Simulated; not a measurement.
One stationary structure of FeSi. Space group P2₁3 (No. 198), AFLOW prototype AB_cP8_198_a_a (B20, as in FeSi). Computed with r2SCAN (plane waves to 500 eV, PAW, scalar-relativistic).

```xyz
8
Lattice="4.4313 0.0000 0.0000 0.0000 4.4313 0.0000 0.0000 0.0000 4.4313" Properties=species:S:1:pos:R:3 pbc="T T T"
Fe     3.8150     3.8150     3.8150
Fe     1.5993     2.8320     0.6163
Fe     0.6163     1.5993     2.8320
Fe     2.8320     0.6163     1.5993
Si     0.6872     0.6872     0.6872
Si     2.9028     1.5285     3.7441
Si     3.7441     2.9028     1.5285
Si     1.5285     3.7441     2.9028
```

For FeSi, the volume per atom is 10.88 Å³ and the band gap comes out as no gap (metallic). The density of states at the Fermi level comes out as about 0.58 states/eV/atom (0.05 eV Fermi–Dirac broadening, 11×11×11 k-mesh) and the magnetic moment comes out as net 0.52 μB/atom, ferromagnetic. The shortest distances is Fe–Si 2.26 Å; Fe–Fe 2.72 Å; Si–Si 2.74 Å and the k-mesh is 11×11×11.

Spin state reached: ferromagnetic (net 0.52 μB/atom), from parallel starting moments; other spin orders were not run from this start. Real FeSi is a narrow-gap semiconductor without magnetic order, so the moment and the missing gap belong to this calculated spin state, not to the material. A non-magnetic state was not compared.

The run could not lose the symmetry of its start; a randomly shaken copy of 8 atoms returns to this structure.
